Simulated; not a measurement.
Sn2Au:
```cif
data_Au8Sn16
_chemical_formula_sum 'Sn16 Au8'
_space_group_name_H-M_alt 'Fd-3m :1'
_space_group_IT_number 227
_space_group_name_Hall 'F 4d 2 3 -1d'
_cell_length_a 8.44330
_cell_length_b 8.44330
_cell_length_c 8.44330
_cell_angle_alpha 90.000
_cell_angle_beta 90.000
_cell_angle_gamma 90.000
loop_
_atom_site_label
_atom_site_type_symbol
_atom_site_symmetry_multiplicity
_atom_site_Wyckoff_symbol
_atom_site_fract_x
_atom_site_fract_y
_atom_site_fract_z
_atom_site_occupancy
Sn1 Sn 16 c 0.12500 0.12500 0.12500 1
Au1 Au 8 b 0.50000 0.50000 0.50000 1
```
(The calculation used a cell of 6 atoms; values per cell refer to that cell.)

Relaxed with PBEsol.

**Question.** Decompose the optical modes at the zone centre into irreducible representations, and say which are infrared and Raman allowed.

**Answer.** Point group m-3m: Γ_opt = A2u + Eu + 2T1u + T2g + T2u. Infrared: T1u. Raman: T2g.

**Question.** Assign frequencies (DFPT, plane-wave PAW PBEsol).

**Answer.** T2u 86i, T1u 51i, T2g 43i, Eu 69, T1u 144, A2u 239 cm⁻¹.

A made-up cell: these elements were put on the sites of a structure type; neither database checked (COD, Materials Project) lists it. COD files the formula under space group No. 61. Its standing as an ambient phase is unchecked. Symmetry was held in the PBEsol relaxation. At this level the phase is dynamically unstable (imaginary phonons). As this level gives no gap, phonon frequencies hold no LO–TO term and depend on the k-mesh and smearing (Fermi–Dirac, 0.1 eV here). Scalar-relativistic: spin–orbit coupling is off unless named, which matters more the heavier the elements.

Potentials: the earlier of the program's two PAW sets. The files were generated under PBE; for other functionals the program regenerates the frozen cores, and for LDA and PBEsol the local potential too.
